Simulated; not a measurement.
ZnO (wurtzite, space group No. 186) at seven volumes, the unnamed program at the HSE06 level (PAW), shape and atoms relaxed at each. One row is withheld.

```tsv
V (Å³/atom)	P (GPa)	gap on the k-mesh (eV)
10.865	16.82	2.71
11.223	10.30	2.64
11.581	4.76	2.57
11.940	0.03	2.50
12.298	?	?
12.656	-7.41	2.37
13.014	-10.34	2.30
```

Fit the shown pressures and predict the withheld one.

P = (3/2)B₀(x^(7/2) − x^(5/2))[1 + (3/4)(B′ − 4)(x − 1)] with x = (V₀/V)^(2/3). Least squares on the six rows gives V₀ = 11.943 Å³/atom, B₀ = 145 GPa, B′ = 4.33. At V = 12.298, x = 0.9807 and P = -3.99 GPa. The run itself gave -3.98 GPa.

Do the same for the gap.

A parabola in y = ln(V/V₀) gives E_g = 2.50 + (-2.3)y + (-1)y² eV; at y = 0.0293 that is 2.43 eV. The run gave 2.44 eV.

Space group P6_3mc (wurtzite). The HSE06 relaxation kept the symmetry of its start.

Potentials: the earlier of the program's two PAW sets. The files were generated under PBE; for other functionals the program regenerates the frozen cores, and for LDA and PBEsol the local potential too.
